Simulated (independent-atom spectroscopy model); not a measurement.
RbTh₃F₁₃: electron-excited X-ray lines

Material: RbTh₃F₁₃, density 6.489 g/cm³ (from a DFT-relaxed cell). Calculated thin-foil intensities (RBEB ionisation, xraylib yields and rates) for an ideal detector. Only a fixed set of main lines is modelled (Kα, Kβ; from Sc Lℓ, Lη, Lα, Lβ1-4,6,15, Lγ1-3; from Gd Mα and Mβ, which are rough), and Siegbahn partners within 80 eV are merged at their weighted mean. Lines under 0.5 % are left out.

Input settings:

```yaml
task: "edx"
elements: ["Rb", "Th", "F"]
counts: [1, 3, 13]
density: 6.489   # g/cm^3
beam_energy: 200.0   # keV
range_end: 10   # keV
```

Conditions: 200 keV beam, spectrum up to 10 keV.

```
energy (keV)  assignment  relative intensity
       0.677     F Kα1,2               100.0
       1.482       Rb Lℓ                0.57
       1.694    Rb Lα1,2                13.9
       1.752      Rb Lβ1                 6.0
       1.823    Rb Lβ3,4                0.82
       2.996    Th Mα1,2                72.7
       3.147       Th Mβ                42.5
```
